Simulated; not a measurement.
Here is the system:

SiRu:
```yaml
crystal:
  lattice:
    - [2.90971, 0.00000, 0.00000]
    - [0.00000, 2.90971, 0.00000]
    - [0.00000, 0.00000, 2.90971]
  atoms:
    - { symbol: Si, position: [0.50000, 0.50000, 0.50000] }
    - { symbol: Ru, position: [0.00000, 0.00000, 0.00000] }
```

This is the PBEsol-relaxed structure.

Q: All from PBEsol in a plane-wave PAW code, unless another level is named. Estimate the electronic character.

A: metallic (no gap).

Q: And the formation energy from the elements (no fitted shifts)?

A: -717 meV/atom.

Q: What about the density of states at the Fermi level?

A: 0.11 states/eV per atom (mean over ±0.08 eV).

Q: What about the gap with spin–orbit coupling?

A: none (metallic).

Space group Pm-3m (CsCl type). The first step of the workflow began from a Materials Project structure, measured or hypothetical; the Crystallography Open Database copy checked does not list it. Whether it is the stable phase at ambient conditions was not checked. The cell was relaxed with PBEsol under the symmetry of its start; whether a distortion lowers the energy is not shown. No spin polarisation was allowed. The references are the lowest solids computed at this level, not always the standard phases. Scalar-relativistic: spin–orbit coupling is off unless named, which matters more the heavier the elements.

Potentials: the earlier of the program's two PAW sets. The files were generated under PBE; for other functionals the program regenerates the frozen cores, and for LDA and PBEsol the local potential too.
